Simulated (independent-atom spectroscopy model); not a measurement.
**Electron backscattering and penetration of Tb₅Mg**

Material: Tb₅Mg, density 7.416 g/cm³ (from a DFT-relaxed cell). Monte Carlo simulation with 6000 electron tracks, free-atom Dirac elastic cross sections and the Joy-Luo stopping power; no straggling, secondaries or channelling.

Beam tilt 0° from the normal.

```csv
beam (keV),backscatter coefficient,mean exit energy / beam energy,depth holding 99 % of tracks (nm),median deposition depth (nm),radius holding 90 % of exits (nm)
5,0.42,0.75,170,48,76
10,0.43,0.75,450,130,220
30,0.45,0.77,2500,730,1300
```

Run: 1.4 s of CPU time on 1 thread of Intel(R) Xeon(R) Processor @ 2.60GHz (shared host), peak memory 0.87 GiB.
